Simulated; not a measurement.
TiPbO3:
```
TiPbO3
1.0
    3.88456     0.00000     0.00000
    0.00000     3.88456     0.00000
    0.00000     0.00000     3.88456
Ti Pb O
1 1 3
Direct
  0.50000   0.50000   0.50000
  0.00000   0.00000   0.00000
  0.50000   0.00000   0.50000
  0.00000   0.50000   0.50000
  0.50000   0.50000   0.00000
```

Relaxed with LDA.

Question: Give the optical modes at the zone centre with their infrared and Raman activity from DFPT, LDA (plane waves, PAW).

Answer: Transverse frequencies, without the LO–TO term; a row sums one degenerate level.

```tsv
ω (cm⁻¹)	degeneracy	IR ((D/Å)²/amu)	Raman (Å⁴/amu)	activity	symmetry
143i	3	219.13	0	IR	T1u
120	3	24.89	0	IR	T1u
226	3	0.00	0	silent	T2u
505	3	46.69	0	IR	T1u
```

Question: How high does the top mode go among those that the LO–TO term moves?

Answer: 690 cm⁻¹ for q along x.

Space group Pm-3m (cubic perovskite). This is a known high-temperature phase of the composition, computed here at zero pressure and temperature. The cell was relaxed with LDA under the symmetry of its start. At this level the phase is dynamically unstable (imaginary phonons). No spin polarisation was allowed. Scalar-relativistic: spin–orbit coupling is off unless named, which matters more the heavier the elements.

Potentials: the earlier of the program's two PAW sets. The files were generated under PBE; for other functionals the program regenerates the frozen cores, and for LDA and PBEsol the local potential too.
